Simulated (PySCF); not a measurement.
A molecule has these computed properties:

```
Item                                                                                                 Result
-----------------------------------------------------------------------------------------------  ----------
mean static polarisability (M06-2X/def2-TZVP, PySCF; gas phase, geometry B3LYP-D3(BJ)/def2-SVP)  36.4 bohr³
highest occupied level (M06-2X/def2-TZVP, PySCF; gas phase, geometry B3LYP-D3(BJ)/def2-SVP)        -8.11 eV
dipole moment (M06-2X/def2-TZVP, PySCF; gas phase, geometry B3LYP-D3(BJ)/def2-SVP)                   1.74 D
orbital gap (PBE/def2-TZVP, PySCF; gas phase, geometry B3LYP-D3(BJ)/def2-SVP)                       5.30 eV
orbital gap (M06-2X/def2-TZVP, PySCF; gas phase, geometry B3LYP-D3(BJ)/def2-SVP)                   10.01 eV
dipole moment (PBE/def2-TZVP, PySCF; gas phase, geometry B3LYP-D3(BJ)/def2-SVP)                      1.53 D
mean static polarisability (PBE/def2-TZVP, PySCF; gas phase, geometry B3LYP-D3(BJ)/def2-SVP)     38.2 bohr³
highest occupied level (PBE/def2-TZVP, PySCF; gas phase, geometry B3LYP-D3(BJ)/def2-SVP)           -5.33 eV
```

Question: To which candidate do these values belong?
A. C4H3BrO (SMILES Brc1ccco1)
B. C3H2F2O (SMILES FC1=C(F)OC1)
C. C2H9NOSi (SMILES CC[Si@@H](N)O)
D. H3F3O3Si2 (SMILES O[Si](O)(O)[Si](F)(F)F)

Answer: B, C3H2F2O (SMILES FC1=C(F)OC1). The others differ: C4H3BrO (SMILES Brc1ccco1) has mean static polarisability 67.2 bohr³ (PBE/def2-TZVP, PySCF; gas phase, geometry ωB97X-D3(BJ)/def2-SVP) and orbital gap 4.55 eV (PBE/def2-TZVP, PySCF; gas phase, geometry ωB97X-D3(BJ)/def2-SVP); C2H9NOSi (SMILES CC[Si@@H](N)O) has orbital gap 6.19 eV (PBE/def2-TZVP, PySCF; gas phase, geometry r2SCAN-D4/def2-SVP) and highest occupied level -6.16 eV (PBE/def2-TZVP, PySCF; gas phase, geometry r2SCAN-D4/def2-SVP); H3F3O3Si2 (SMILES O[Si](O)(O)[Si](F)(F)F) has highest occupied level -7.28 eV (PBE/def2-TZVP, PySCF; gas phase, geometry PBE0-D3(BJ)/def2-SVP) and orbital gap 6.13 eV (PBE/def2-TZVP, PySCF; gas phase, geometry PBE0-D3(BJ)/def2-SVP).
